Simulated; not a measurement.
YIn:
```cif
data_InY
_chemical_formula_sum 'Y1 In1'
_space_group_name_H-M_alt 'Pm-3m'
_space_group_IT_number 221
_space_group_name_Hall '-P 4 2 3'
_cell_length_a 3.76787
_cell_length_b 3.76787
_cell_length_c 3.76787
_cell_angle_alpha 90.000
_cell_angle_beta 90.000
_cell_angle_gamma 90.000
loop_
_atom_site_label
_atom_site_type_symbol
_atom_site_symmetry_multiplicity
_atom_site_Wyckoff_symbol
_atom_site_fract_x
_atom_site_fract_y
_atom_site_fract_z
_atom_site_occupancy
Y1 Y 1 b 0.50000 0.50000 0.50000 1
In1 In 1 a 0.00000 0.00000 0.00000 1
```

Relaxed with PBE.

Q: Decompose the optical modes at the zone centre into irreducible representations, and say which are infrared and Raman allowed.

A: Point group m-3m: Γ_opt = T1u. Infrared: T1u. Raman: none.

Q: Assign frequencies (DFPT, plane-wave PAW PBE).

A: T1u 126 cm⁻¹.

The first step of the workflow began from a Materials Project structure, measured or hypothetical; the Crystallography Open Database files this formula in space group No. 221, but the cells were not matched. Whether it is the stable phase at ambient conditions was not checked. The PBE relaxation kept the symmetry of its start; phonons on a q-mesh show no instability. The run is not spin-polarised. As this level gives no gap, phonon frequencies hold no LO–TO term and depend on the k-mesh and smearing (Fermi–Dirac, 0.1 eV here).

Potentials: the later of the program's two PAW sets.
